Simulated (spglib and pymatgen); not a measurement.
```yaml
crystal:
  lattice:
    - [3.20436, 1.85004, 6.08369]
    - [-3.20436, 1.85004, 6.08369]
    - [0.00000, -3.70008, 6.08369]
  atoms:
    - { symbol: Sc, position: [0.33332, 0.33332, 0.33332] }
    - { symbol: Sc, position: [0.66668, 0.66668, 0.66668] }
    - { symbol: Cl, position: [0.71815, 0.43702, 0.07745] }
    - { symbol: Cl, position: [0.28185, 0.56298, 0.92255] }
    - { symbol: Cl, position: [0.07745, 0.71815, 0.43702] }
    - { symbol: Cl, position: [0.92255, 0.28185, 0.56298] }
    - { symbol: Cl, position: [0.43702, 0.07745, 0.71815] }
    - { symbol: Cl, position: [0.56298, 0.92255, 0.28185] }
```

Problem. Give the reciprocal lattice vectors (with 2π) and the volume of the Brillouin zone.

Solution. rows in 1/Å:
```
 0.9804   0.5660   0.3443
-0.9804   0.5660   0.3443
 0.0000  -1.1321   0.3443
```

Zone volume 1.146 Å⁻³.

Problem. Reduce the Γ-centred 6×6×6 Monkhorst–Pack mesh by symmetry and time reversal: how many points are left?

Solution. 40 of 216.

Problem. Give a standard band path and its points in this reciprocal basis.

Solution. Several could match; the one computed here: the path of Hinuma et al. (seekpath, lattice type hR1): Γ–T, T–H_2, H_0–L, L–Γ, Γ–S_0, S_2–F, F–Γ.

```json
[
 {"point": "Γ", "k1": "0.0000", "k2": "0.0000", "k3": "0.0000"},
 {"point": "T", "k1": "0.5000", "k2": "0.5000", "k3": "0.5000"},
 {"point": "H_2", "k1": "0.7717", "k2": "0.2283", "k3": "0.5000"},
 {"point": "H_0", "k1": "0.5000", "k2": "-0.2283", "k3": "0.2283"},
 {"point": "L", "k1": "0.5000", "k2": "0.0000", "k3": "0.0000"},
 {"point": "S_0", "k1": "0.3642", "k2": "-0.3642", "k3": "0.0000"},
 {"point": "S_2", "k1": "0.6358", "k2": "0.0000", "k3": "0.3642"},
 {"point": "F", "k1": "0.5000", "k2": "0.0000", "k3": "0.5000"}
]
```

Coordinates from mp-23309 of the Materials Project (computed, not measured). (spglib and pymatgen; tolerance 0.01 Å.)
